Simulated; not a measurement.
InP (zinc blende, space group No. 216) under volume change, DFT-r²SCAN with PAW potentials, scaled uniformly.

```csv
V (Å³/atom),E − E(relaxed) (meV/atom),P (GPa),gap on the k-mesh (eV)
23.448,53.0,7.98,1.57
24.221,22.2,4.87,1.38
24.994,5.3,2.24,1.20
25.767,0.0,0.01,1.02
26.540,4.7,-1.88,0.85
27.313,17.7,-3.48,0.68
28.086,37.8,-4.82,0.52
```

Question: What does a third-order Birch–Murnaghan fit give for V₀, B₀ and B′?

Answer: V₀ = 25.77 Å³/atom, B₀ = 68.2 GPa, B′ = 4.5.

Question: How does the gap respond to pressure near equilibrium?

Answer: dE_g/d ln V ≈ -5.8 eV, so dE_g/dP = −(dE_g/d ln V)/B₀ ≈ 85 meV/GPa (for the gap sampled on this mesh).

Space group F-43m (zinc blende). The cell was relaxed with r²SCAN under the symmetry of its start; of distortions, only those at the zone centre were tested. Scalar-relativistic: spin–orbit coupling is off unless named, which matters more the heavier the elements.

Potentials: the earlier of the program's two PAW sets. The files were generated under PBE; for other functionals the program regenerates the frozen cores, and for LDA and PBEsol the local potential too.
